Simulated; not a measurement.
Formation energies at 0 K from DFT-r²SCAN with PAW potentials, against the elements in the same set-up, with no fitted corrections:

```
phase                                        ΔH_f (eV/atom)
-------------------------------------------  --------------
NbRu3, Cu3Au type                                    -0.153
Nb3Ru, Fm-3m (Nb on 8c, Nb on 4b, Ru on 4a)          -0.234
NbRu, L1₀ or tetragonal B2                           -0.232
```

Task: Is NbRu, L1₀ or tetragonal B2 stable against these phases and the elements?

Result: The lowest competing mixture is 0.50 NbRu3 + 0.50 Nb3Ru (fractions of atoms) at -0.194 eV/atom, so it lies 38 meV/atom below it and is stable within this set. The full set behind this holds at least three quarters of the ordered compounds of these elements in the selection from the Crystallography Open Database that was checked; others could change the result.

Standing as an ambient phase not checked: NbRu, L1₀ or tetragonal B2; NbRu3, Cu3Au type; Nb3Ru, Fm-3m (Nb on 8c, Nb on 4b, Ru on 4a). Perhaps ordered models of mixed-site phases: Nb3Ru, Fm-3m (Nb on 8c, Nb on 4b, Ru on 4a). All cells were relaxed under the symmetry of their starts (and spin orders); stability against distortions was not tested throughout. Rows with no word on spin ran without spin polarisation. Spin–orbit coupling is left out wherever it is not named.

Potentials: the later of the program's two PAW sets.

Formation energies count from the lowest solids of the elements computed at the same level, not from gases.
